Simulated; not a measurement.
The relaxed structure here is a generated cell of MnSi: the first start was made by a random draw of sites in a space group, and the end was not matched to a known phase here, so it may be hypothetical. Known forms of MnSi include space group No. 198.

The end point of a relaxation of MnSi. Space group P4/mmm (No. 123). Method: r2SCAN (plane waves to 500 eV, PAW, scalar-relativistic).

```cif
data_MnSi
_chemical_formula_sum 'Mn1 Si1'
_space_group_name_H-M_alt 'P 1'
_space_group_IT_number 1
_cell_length_a 3.41750
_cell_length_b 3.41750
_cell_length_c 2.68212
_cell_angle_alpha 90.000
_cell_angle_beta 90.000
_cell_angle_gamma 90.000
loop_
_space_group_symop_operation_xyz
  'x, y, z'
loop_
_atom_site_label
_atom_site_type_symbol
_atom_site_fract_x
_atom_site_fract_y
_atom_site_fract_z
_atom_site_occupancy
Mn1 Mn 0.50000 0.50000 0.00000 1
Si1 Si 0.00000 0.00000 0.00000 1
```

```json
{
 "volume_per_atom": "15.66 Å³",
 "density": "4.40 g/cm³",
 "band_gap": "no gap (metallic)",
 "Density of states at the Fermi level": "about 0.49 states/eV/atom (0.05 eV Fermi–Dirac broadening, 14×14×17 k-mesh)",
 "magnetic_moment": "net 1.51 μB/atom, ferromagnetic",
 "shortest_distances": "Mn–Si 2.42 Å; Mn–Mn 2.68 Å; Si–Si 2.68 Å",
 "k-mesh": "14×14×17"
}
```

Spin state reached: ferromagnetic (net 1.51 μB/atom), from parallel starting moments; other spin orders were not run from this start. r2SCAN tends to overstate moments in metals.

The run could not lose the symmetry of its start: the end is stationary, and may be a saddle point rather than a minimum.

All atoms sit on sites fixed by symmetry, so only the cell could relax.
